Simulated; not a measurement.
The elements of this relaxed trial crystal are hidden behind letters.

```
lattice vectors (Å)
   0.0000    2.7223    2.7223
   2.7223    0.0000    2.7223
   2.7223    2.7223    0.0000
fractional positions
X 0.0000 0.0000 0.0000
Z 0.5000 0.5000 0.5000
```

Method: DFT PBE, scalar-relativistic, plane waves, PAW. Cutoff 420 eV, Γ-centred 18×18×18 mesh (2-atom cell), Gaussian smearing of 0.10 eV, no spin polarisation.

| Item | Value |
| --- | --- |
| Space group | Fm-3m (No. 225) |
| Conventional cell | a = 5.445 Å |
| Volume per atom | 20.17 Å³ |
| Density | 9.01 g/cm³ |
| Formation energy | −0.09 eV/atom |
| Gap on the 18×18×18 mesh of the 2-atom cell | 0 eV (a metal) |

Energies are uncorrected and count from the elements' standard states at the same level.

Problem. X is a d-block element of period 5 and Z is a d-block element of period 5. Which elements are they?

Solution. X = Cd, Z = Pd, so the formula is CdPd, here in the rock salt type. Density times volume gives a mean mass of 9.01 × 20.17/1.6605 = 109.4 u per atom, and this set has 109.4 u. Cd is surrounded by 6 Pd at 2.72 Å; around Pd lie 6 Cd at 2.72 Å. Swapping Cd and Pd gives the same structure, so either order is right.

A structure relaxed within its symmetry needn't be a true minimum.

Wall-clock times with 2 atoms in the input, where recorded: PBE single point (2 runs), 0.88 to 2.9 s each; PBE cell relaxation, 33 s. They ran on one thread of Arm Neoverse V2. The times give a sense of scale, and aren't a controlled comparison. The hosts were shared, and the program was a development build.
